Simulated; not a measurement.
# Is this K2TaO3 stable against decomposition?

All numbers below come from an electronic-structure code, DFT PBE, scalar-relativistic, plane waves, PAW. All cells share a 420 eV cutoff and Γ-centred k meshes spaced at most about 0.3 Å⁻¹ (about 0.25 or finer for metals, 2π included). Spin is collinear in cells that carry moments; the others ran without spin or lost their moments.

Energies over the elements count from the elements' standard structures at the same level (O₂ as a molecule), with no fitted energy shifts.

All energies are static (0 K, no zero-point motion). These runs have no spin–orbit coupling, which can matter for Ta. The magnetic state reached may not be the lowest.

The competitors are the elements and 16 reference phases of this chemical system (from databases or known types, among them K2Ta15O32, K2Ta4O11, K3Ta8O21, KTa5O13, KTaO3, Ta2O3, Ta2O5, Ta4O), relaxed at the same level; some compounds that the Crystallography Open Database lists (Ta2O, Ta3O8) aren't among them, so the margin is a lower bound.

The candidate was reached from: random cell.

```cif
data_structure
_symmetry_space_group_name_H-M 'P-4m2'
_symmetry_Int_Tables_number 115
_cell_length_a 3.7652
_cell_length_b 3.7652
_cell_length_c 10.2933
_cell_angle_alpha 90.000
_cell_angle_beta 90.000
_cell_angle_gamma 90.000
_cell_volume 145.93
loop_
_atom_site_label
_atom_site_type_symbol
_atom_site_symmetry_multiplicity
_atom_site_Wyckoff_symbol
_atom_site_fract_x
_atom_site_fract_y
_atom_site_fract_z
_atom_site_occupancy
K1 K 2 g 0.00000 0.50000 0.34686 1
Ta1 Ta 1 a 0.00000 0.00000 0.00000 1
O1 O 2 g 0.00000 0.50000 0.95369 1
O2 O 1 c 0.50000 0.50000 0.50000 1
```

The lowest competing mixture at this composition:

```json
{"phase": "K", "space group": "-", "source": "element", "share of atoms": "0.1667", "ΔE_f (eV/atom)": "-0.0013"}
{"phase": "KTaO3", "space group": "Pm-3m (No. 221)", "source": "COD", "share of atoms": "0.8333", "ΔE_f (eV/atom)": "-2.658"}
```

The lowest database cell of K (-0.0013) lies slightly below the reference, hence the non-zero entry.

Question: What are the hull's energy here, the candidate's formation energy and its margin?

Answer: The hull lies at -2.215 eV/atom, the weighted sum of the last column. The candidate has -1.487 eV/atom, which is at least 0.73 eV/atom above it. The candidate matches no cell in the subsets of the Crystallography Open Database and the Materials Project at hand. The margin is far too high for a likely synthesis. It carries parallel moments up to 0.4 μB.
